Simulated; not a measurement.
CF3 on a (100) slab of Si3N4 (P6_3/m (No. 176)), 10 planes, outer planes Si (top) and Si (bottom), its top face closed with OH (H on the anions), its bottom face closed with OH (H on the anions), 1 a cell of 44.4 Å², relaxed and still whole (its atoms last):

```
CELL_PARAMETERS angstrom
5.82274 0.00000 0.00000
0.00000 7.61868 0.00000
0.00000 0.00000 28.44799
ATOMIC_POSITIONS crystal
Si 0.12554 0.47095 0.36264
Si 0.62554 0.47095 0.36264
N 0.37555 0.00000 0.37954
N 0.87555 0.00000 0.37954
N 0.37554 0.36491 0.38033
N 0.87554 0.36491 0.38033
N 0.12554 0.67991 0.38726
N 0.62554 0.67991 0.38726
Si 0.37554 0.79014 0.40301
Si 0.87554 0.79014 0.40301
Si 0.37554 0.18080 0.41648
Si 0.87554 0.18080 0.41648
N 0.12554 0.18500 0.44992
N 0.62554 0.18500 0.44992
N 0.36985 0.80912 0.46396
N 0.86972 0.80930 0.46397
Si 0.12051 0.81659 0.49750
Si 0.62049 0.81666 0.49753
Si 0.12388 0.20982 0.51088
Si 0.62395 0.20985 0.51091
N 0.37380 0.31962 0.52757
N 0.87387 0.31976 0.52755
N 0.12118 0.63469 0.53483
N 0.62110 0.63460 0.53476
N 0.12447 0.99981 0.53271
N 0.62463 0.99975 0.53293
Si 0.37177 0.52930 0.55130
Si 0.87165 0.52938 0.55133
O 0.11161 0.48304 0.30437
O 0.61159 0.48301 0.30437
H 0.26182 0.49421 0.28933
H 0.76179 0.49422 0.28933
H 0.48245 0.01485 0.35147
H 0.98242 0.01487 0.35147
H 0.06110 0.98258 0.56567
H 0.55524 0.98308 0.56540
O 0.38587 0.51657 0.60976
O 0.88420 0.51701 0.60982
H 0.23635 0.49994 0.62469
H 0.73316 0.50312 0.62441
C 0.11152 0.80831 0.67618
F 0.90913 0.80057 0.69766
F 0.28297 0.81890 0.70694
F 0.11835 0.94258 0.64598
```

All numbers below come from an electronic-structure code, DFT PBE+D3(BJ), scalar-relativistic, plane waves, PAW. Plane waves to 420 eV, a k mesh through Γ of 3×2×1 on the computed 44-atom cell and Gaussian smearing (0.05 eV); collinear spin. A dipole correction removes the field between periodic images along c.

It binds with 0.18 eV a molecule against the clean slab and the free molecule (no zero-point or thermal terms); its shortest contact is F–H 2.33 Å. Take first-order desorption with no barrier to adsorption, no reaction on the face and an assumed prefactor of 10^13 s⁻¹.

Q: How long does a molecule stay at 300 K?

A: τ = ν⁻¹·exp(E/k_BT) with k_BT = 0.0259 eV: E/k_BT = 7.0, so τ ≈ 1×10^-10 s. At about one hit a site a second (10⁻⁶ mbar) the coverage is near τ × 1 s⁻¹, so a layer needs more than atmospheric pressure.

Q: Where does its peak lie in a desorption experiment heated at 2 K/s?

A: The peak obeys E/(k_B·T_p²) = (ν/β)·exp(−E/k_BT_p). Solving gives T_p ≈ 69 K (E/k_BT_p = 30.1). An error of 0.1 eV in E moves it by about 39 K, and larger molecules have larger prefactors, which lowers it.

Q: Is this physisorption or chemisorption?

A: The tightest contact, C–O 3.20 Å, is 2.25 times the sum of covalent radii, and deformation and lateral interaction add up to -0.01 eV; under 0.01 e cross the plane between them. This is physisorption.

Wall-clock times, where recorded: PBE+D3(BJ) cell relaxation (14 atoms), 19 s on 4 threads; PBE+D3(BJ) single point (3 runs, 4 to 44 atoms), 19 s to 2 min each on 4 threads; PBE+D3(BJ) relaxation (4 runs, 4 to 44 atoms), 2 to 60 min each on 1 to 4 threads. They ran on various AMD EPYC and Intel Xeon processors (where recorded). Launch command of the longest: `dft run input.yaml --threads 4 --pin off --max-ram 10240MiB --backend cpu --events-out ev --progress --plain --runs-dir out`. This isn't a like-for-like benchmark. Some hosts were shared, so the times are rough. The program was a development build.
